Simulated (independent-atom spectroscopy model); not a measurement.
## Angle-resolved photoemission from 4.9 nm CaF₂ on Si

Model calculation of the angle-resolved photoelectron peak ratio of a uniform film on a substrate, with effective attenuation lengths from TPP-2M inelastic mean free paths (nominal band gaps) corrected for elastic scattering by the single-scattering albedo, Dirac-Hartree-Slater cross sections, magic-angle geometry in the dipole approximation. Angles are from the surface normal. Film CaF₂ (3.12 g/cm³) on Si (2.33 g/cm³), photon energy 1486.7 eV, peaks F 1s (film) and Si 2s (substrate).

Attenuation lengths: 2.09 nm for the film peak in the film, 3.25 nm for the substrate peak in the film and 2.75 nm in the substrate.

The ratio is R = R∞·[1 − exp(−d/(L_f cos θ))]/exp(−d/(L_s cos θ)), with L_f and L_s the first two lengths and R∞ = 3.389 the ratio of the bulk signals, which holds the third.

| emission angle (°) | film/substrate ratio |
| --- | --- |
| 0 | 13.8 |
| 10 | 14.2 |
| 20 | 15.5 |
| 30 | 18.0 |
| 40 | 23.1 |
| 45 | 27.5 |
| 50 | 34.4 |
| 55 | 46.1 |
